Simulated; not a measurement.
CuCl:
```
CuCl
1.0
    0.00000     2.67873     2.67873
    2.67873     0.00000     2.67873
    2.67873     2.67873     0.00000
Cu Cl
1 1
Direct
  0.00000   0.00000   0.00000
  0.75000   0.75000   0.75000
```

Tensor components refer to the Cartesian frame of this cell.

Problem. Give the proper piezoelectric stress tensor with relaxed ions from r²SCAN in a plane-wave PAW code.

Solution. In C/m², rows x, y, z, Voigt columns; mesh uncertainty up to 0.00.
```
 0.00   0.00   0.00  -0.45   0.00   0.00
 0.00   0.00   0.00   0.00  -0.45   0.00
 0.00   0.00   0.00   0.00   0.00  -0.45
```

The elastic tensor of the same run (GPa):

```
64.0  53.3  53.3   0.0   0.0   0.0
53.3  64.0  53.3   0.0   0.0   0.0
53.3  53.3  64.0   0.0   0.0   0.0
 0.0   0.0   0.0  13.3   0.0   0.0
 0.0   0.0   0.0   0.0  13.3   0.0
 0.0   0.0   0.0   0.0   0.0  13.3
```

Problem. Convert to strain constants d = e·S.

Solution. In pC/N:
```
  0.0    0.0    0.0  -33.4    0.0    0.0
  0.0    0.0    0.0    0.0  -33.4    0.0
  0.0    0.0    0.0    0.0    0.0  -33.4
```

Space group F-43m (zinc blende). Symmetry was held in the r²SCAN relaxation; phonons on a q-mesh show no instability. The run is not spin-polarised.

Potentials: the later of the program's two PAW sets.
